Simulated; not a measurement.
## A decomposition energy, worked out: MgCdO

Method: DFT PBE, scalar-relativistic, plane waves, PAW. All cells share a 420 eV cutoff and Γ-centred k meshes spaced at most about 0.3 Å⁻¹ (about 0.25 or finer for metals, 2π included). No spin polarisation.

Formation energies are uncorrected and refer to the elements' standard structures at the same level (O₂ as a molecule).

These are static total energies at zero pressure.

A trial structure of MgCdO (reached from: DyClO type (P4/nmm); relaxed: space group P4/nmm (No. 129), a = 4.018 Å, c = 7.494 Å) has a formation energy of -1.405 eV/atom. At its composition the lowest mixture among the elements and 14 reference phases computed alike (others may be missing) consists of these:

```
      phase             source  ΔE_f (eV/atom)
 Cd (solid)            element          -0.006
MgO (Fm-3m)  Materials Project          -2.685
```

The lowest database cell of Cd (-0.006) lies slightly below the reference, hence the non-zero entry.

Problem. Write the balanced decomposition and find its energy per atom, per formula unit and per mole of formula units.

Solution. Balancing Mg, Cd and O gives MgCdO → Cd + MgO. The left side holds 3 atoms, and the products take 1/3 (Cd) and 2/3 (MgO) of them. The mixture therefore lies at 1/3 × (-0.006) + 2/3 × (-2.685) = -1.792 eV/atom. The reaction energy is -1.792 − (-1.405) = -0.387 eV/atom. Times 3 atoms that is -1.161 eV per MgCdO, and times 96.485 it is -112 kJ per mole of MgCdO. Decomposition is downhill, so the trial structure is unstable against this mixture.
